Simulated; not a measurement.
# Data sheet: SmCo₅ (DFT)

SmCo₅:
```
CELL_PARAMETERS angstrom
      4.86260     0.00000     0.00000
     -2.43130     4.21113     0.00000
      0.00000     0.00000     3.90107
ATOMIC_POSITIONS crystal
  Sm 0.00000 0.00000 0.00000
  Co 0.33333 0.66667 0.00000
  Co 0.66667 0.33333 0.00000
  Co 0.50000 0.00000 0.50000
  Co 0.50000 0.50000 0.50000
  Co 0.00000 0.50000 0.50000
```
The run is spin-polarised; directions of the spins, atom by atom: ↓ ↑ ↑ ↑ ↑ ↑.

Space group P6/mmm (No. 191); conventional cell a = 4.8626 Å, b = 4.8626 Å, c = 3.9011 Å, α = 90.00°, β = 90.00°, γ = 120.00°.

Method: the unnamed program at the PBEsol level (PAW). Structure relaxed to zero pressure with the same functional. Other levels are named where they apply.

**Cell and energy**

```json
{
 "volume_per_atom": "13.31 Å³",
 "density": "9.25 g/cm³"
}
```

**Electronic structure**

```json
{
 "electronic_character": "metallic (no gap)",
 "Density of states at the Fermi level": "2.3 states/eV per atom (mean over ±0.08 eV)"
}
```

**Magnetism**

```json
{
  "magnetic_order": "ferrimagnetic (spins only)",
  "net_moment": "0.28 μB per atom (spin only, no orbital part)"
}
```

The workflow started from a Materials Project entry (that database holds measured and hypothetical structures alike); the Crystallography Open Database files this formula in space group No. 191, but the cells were not matched. Its standing as an ambient phase is unchecked. The cell was relaxed with PBEsol under the symmetry of its start; whether a distortion lowers the energy is not shown. The final state is ferrimagnetic, chosen from 4 collinear starts compared on coarse meshes (ties went to the first, and starts can fall back to one state), not a proven ground state. The 4f shell is in the valence, and the state reached may lie above the lowest one. No Hubbard U is applied. The net moment leaves out the large orbital moment of Sm, which opposes the Sm spin and so points along the Co moments: real SmCo₅ is a strong magnet with a far larger magnetisation than the spins alone give here. Axis ratios of metals converge slowly with the k-mesh, so a and c are less sure than the volume. Scalar-relativistic: spin–orbit coupling is off unless named, which matters more the heavier the elements.

Potentials: the earlier of the program's two PAW sets. The files were generated under PBE; for other functionals the program regenerates the frozen cores, and for LDA and PBEsol the local potential too.
